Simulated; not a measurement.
Input:

Input:
```yaml
crystal:
  lattice:
    - [0.0, 2.2743921085, 2.2743921085]
    - [2.2743921085, 0.0, 2.2743921085]
    - [2.2743921085, 2.2743921085, 0.0]
  atoms:
    - { symbol: Ga, position: [0.0, 0.0, 0.0] }
    - { symbol: N, position: [0.25, 0.25, 0.25] }
kpoints:
  mp_grid: { grid: [10, 10, 10] }
  band_path:
    path:
      - [[0.0, 0.0, 0.0], [0.5, 0.0, 0.5], [0.625, 0.25, 0.625]]  # Γ-X-U
      - [[0.375, 0.375, 0.75], [0.0, 0.0, 0.0], [0.5, 0.5, 0.5], [0.5, 0.25, 0.75], [0.5, 0.0, 0.5]]  # K-Γ-L-W-X
      - [VBM, CBM]
    npoints: 18
basis: { xc_grid: 2 }
hamiltonian:
  xc: pbe
  pseudopotentials: { paw: { folder: ./paw }, kind: paw }
scf:
  n_extra_bands: 8
  convergence: { dr2_threshold: 0.0000000001 }
  occupations: { method: fixed }
checkpoint: { write: static.run }
output:
  forces: true
  stress: true
  eigenvalues: true
  cutoff_correction: 700 eV
  dos:
    e_range: [-15.0, 12.0]
    de: 0.05
    nscf_kmesh: { grid: [16, 16, 16] }
    projected: { site_lists: { cell: [Ga, N] } }
```

Output (shortened):

```
Pseudopotential: Ga, paw, valence charge 13
Pseudopotential: N, paw, valence charge 5
Functional definition: PBE
Crystal: 2 atoms, lattice volume = 23.530 Å³
Basis set: ecut = 420 eV, 459 PW (Γ), exchange–correlation on 48×48×48 points (8 copies of the dense FFT grid, shifted against one another)
Bands: 17, of which v1, the nominal top of the filled ones, is band 9 counted from 1 (8 counted from 0)
Symmetry: 24 space group operations
Space group: F-43m (ITA 216), of the structure as read, at distance tolerance 2.9e-5 Å
k-points: 47 of 1000 (time reversal used)
SCF iter   1: F=—  HF=-4168.555111 eV  |F-HF|=—  |Δ(HF+E_count)|=         —  Δρ=1.08e-1  dr2=2.41e0  ethr=3.10e-3  ⟨swp⟩=4.0  Hψ=3247  notcnv=0  defer=266
preconditioner: auto → none
SCF iter   2: F=—  HF=-4168.044473 eV  |F-HF|=—  |Δ(HF+E_count)|=   5.11e-1  Δρ=6.06e-2  dr2=5.42e-1  ethr=3.10e-3  ⟨swp⟩=2.2  Hψ=1592  notcnv=0  defer=223
SCF iter   3: F=—  HF=-4167.919327 eV  |F-HF|=—  |Δ(HF+E_count)|=   1.25e-1  Δρ=2.00e-2  dr2=4.74e-2  ethr=3.01e-3  ⟨swp⟩=2.0  Hψ=913  notcnv=0  defer=280
SCF iter   4: F=—  HF=-4167.915817 eV  |F-HF|=—  |Δ(HF+E_count)|=   3.51e-3  Δρ=8.10e-3  dr2=6.88e-3  ethr=2.64e-4  ⟨swp⟩=2.2  Hψ=1338  notcnv=0  defer=280
SCF iter   5: F=—  HF=-4167.912899 eV  |F-HF|=—  |Δ(HF+E_count)|=   2.92e-3  Δρ=8.90e-4  dr2=8.34e-5  ethr=3.82e-5  ⟨swp⟩=2.0  Hψ=1151  notcnv=0  defer=280
SCF iter   6: F=—  HF=-4167.912933 eV  |F-HF|=—  |Δ(HF+E_count)|=   3.45e-5  Δρ=2.33e-4  dr2=6.70e-6  ethr=4.63e-7  ⟨swp⟩=2.0  Hψ=1160  notcnv=0  defer=280
SCF iter   7: F=—  HF=-4167.912932 eV  |F-HF|=—  |Δ(HF+E_count)|=   1.90e-6  Δρ=2.44e-5  dr2=6.72e-8  ethr=3.72e-8  ⟨swp⟩=2.3  Hψ=1070  notcnv=0  defer=151
SCF iter   8: F=—  HF=-4167.912932 eV  |F-HF|=—  |Δ(HF+E_count)|=   8.57e-7  Δρ=8.15e-7  dr2=1.21e-10  ethr=3.73e-10  ⟨swp⟩=2.0  Hψ=1125  notcnv=0  defer=151
SCF iter   9: F=-4167.912932 eV  HF=-4167.912932 eV  |F-HF|=1.82e-12  |Δ(HF+E_count)|=  1.82e-11  Δρ=5.02e-8  dr2=5.69e-13  ethr=1.00e-12  ⟨swp⟩=9.2  Hψ=3993  notcnv=0
SCF 1 converged in 9 iterations: F = -4167.912932 eV  dr2 = 5.69e-13
NSCF: frozen V_eff on 16 k-points
NSCF: frozen V_eff on 16 k-points
NSCF: frozen V_eff on 10 k-points
NSCF: frozen V_eff on 2 k-points
NSCF: frozen V_eff on 2 k-points
NSCF: frozen V_eff on 2 k-points
NSCF: frozen V_eff on 2 k-points
NSCF: frozen V_eff on 2 k-points
NSCF: frozen V_eff on 2 k-points
NSCF: frozen V_eff on 129 k-points
NSCF: frozen V_eff on 145 k-points
SCF converged after 9 iterations
Free energy (F): -4167.912932 eV
Harris-Foulkes:  -4167.912932 eV  (|F-HF|=1.82e-12)
Internal energy: -4167.912932 eV  (E = F + TS)
E sigma→0 (E₀):  -4167.912932 eV
Estimated correction to a cutoff of 700 eV: -0.004736 eV
Fermi energy:    9.224274 eV
--- Per-component energies (eV) ---
  E_band       = -12.462477
  E_kinetic    = 239.706711
  E_local      = -1436.095190  (includes V_loc(G=0)·N_el)
  E_nonlocal   = -54.832663
  E_hartree    = 902.505581
  E_xc         = -121.961985
  E_vxc        = -130.459777  (∫ρ·V_xc dr)
  E_paw        = -2124.382612  (= ΣΔE_a)
  E_vpaw       = -435.793479  (= ΣTr[D̂ρ^β])
  E_aug_tail   = 0.000745  (compensation charges beyond the density's cutoff)
  E_ewald      = -1572.853520
  E_smearing   =  0.000000  (= −TS)
  E_closure    =  0.000000  (closes the sum)
  Σ components = -4167.912932   (vs F -4167.912932, Δ=0.00e0)
  [band-id]    e_kinetic+e_local+e_nonlocal+2·e_hartree+e_vxc+e_vpaw+e_augmentation_tail = -12.462490   (vs E_band -12.462477, Δ=-1.30e-5)
--- Forces (eV/Å), atoms counted from 1 ---
  atom   1  Ga     0.00000000     0.00000000     0.00000000
  atom   2  N      0.00000000     0.00000000     0.00000000
  max |Σ_I F_I| component: 2.87e-16 eV/Å
--- Stress (GPa, compression-positive) ---
        0.006621       0.000000       0.000000
        0.000000       0.006621       0.000000
        0.000000       0.000000       0.006621
  P = ⅓ Tr σ = 0.0066 GPa (0.066 kbar)
--- Band table (eV; the first three rows and the last of 47) ---
  k-point 0: bands = ["-6.4758", "-4.2375", "-4.2375", "-4.2375", "-3.9480", "-3.9480", "9.2243", "9.2243", "9.2243", "10.7657", "19.3683", "19.3683", "19.3683", "26.4497", "27.7976", "27.7976", "27.7976"]
  k-point 1: bands = ["-6.3731", "-4.2250", "-4.2250", "-4.1956", "-3.9491", "-3.9491", "8.1127", "9.1214", "9.1214", "11.6466", "18.8688", "19.5260", "19.5260", "26.4955", "26.4955", "26.5240", "27.9130"]
  k-point 2: bands = ["-6.1198", "-4.1962", "-4.1962", "-4.0232", "-3.9479", "-3.9479", "6.3400", "8.8686", "8.8686", "12.7190", "18.0933", "19.7825", "19.7825", "25.4303", "25.7469", "25.7469", "30.1697"]
  k-point 46: bands = ["-5.5317", "-4.1061", "-4.0692", "-3.9490", "-3.9225", "-2.0159", "3.5811", "5.7549", "5.7977", "15.0007", "17.1629", "19.7255", "20.2876", "23.9570", "28.7337", "32.0293", "33.0565"]
```

Cost: roughly 6 core-seconds on shared cores.

The PBE relaxation kept the symmetry of its start. Scalar-relativistic: spin–orbit coupling is off unless named, which matters more the heavier the elements.

Potentials: the earlier of the program's two PAW sets.

The program is a plane-wave DFT code.
